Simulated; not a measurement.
PbS (zinc blende, F-43m) at seven volumes, DFT-HSE06 with PAW potentials, scaled uniformly. One row is withheld.

```
V (Å³/atom)  P (GPa)
-----------  -------
32.837          4.35
33.920          2.67
35.002          1.23
36.085         -0.01
37.167         -1.06
38.250         -1.97
39.333             ?
```

Q: Fit the shown pressures and predict the withheld one.

A: P = (3/2)B₀(x^(7/2) − x^(5/2))[1 + (3/4)(B′ − 4)(x − 1)] with x = (V₀/V)^(2/3). Least squares on the six rows gives V₀ = 36.080 Å³/atom, B₀ = 38.0 GPa, B′ = 4.12. At V = 39.333, x = 0.9441 and P = -2.75 GPa. The run itself gave -2.75 GPa.

A made-up cell: these elements were put on the sites of a structure type; neither database checked (COD, Materials Project) lists it. It is not the phase usual at ambient conditions (space group No. 225). Symmetry was held in the HSE06 relaxation; its stability against distortions is not shown here. Scalar-relativistic: spin–orbit coupling is off unless named, which matters more the heavier the elements.

Potentials: the later of the program's two PAW sets.
